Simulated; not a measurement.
TiO2 in space group P2_1/c (No. 14; Ti on 4e, O on 4e, O on 4e), PBEsol (plane waves, PAW), all energies at zero smearing, with the estimated change up to a 700 eV cutoff added, with one set of potentials and settings (totals compare only within such a set). Cell of 12 atoms (4 Ti, 8 O): -14399.244 eV.

```tsv
element	reference phase	E (eV/atom)
Ti	P6/mmm, 3 atoms in the cell	-2473.9163
O	C2/m, 4 atoms in the cell, spin-polarised	-558.3609
```

Formation energy per atom, worked out: (-14399.244 − 4×(-2473.9163) − 8×(-558.3609))/12 = -3.058 eV/atom (-295 kJ per mol of atoms), at 0 K, without zero-point energy or fitted corrections.

The workflow started from a Materials Project entry (that database holds measured and hypothetical structures alike); the Crystallography Open Database files this formula in space group No. 14, but the cells were not matched. It is not the phase usual at ambient conditions (space group No. 61, 136, 141). The cell was relaxed with PBEsol under the symmetry of its start; its stability against distortions is not shown here. No spin polarisation was allowed. The references are the lowest solids computed at this level, not always the standard phases (solids in place of the gases).

Potentials: the earlier of the program's two PAW sets. The files were generated under PBE; for other functionals the program regenerates the frozen cores, and for LDA and PBEsol the local potential too.
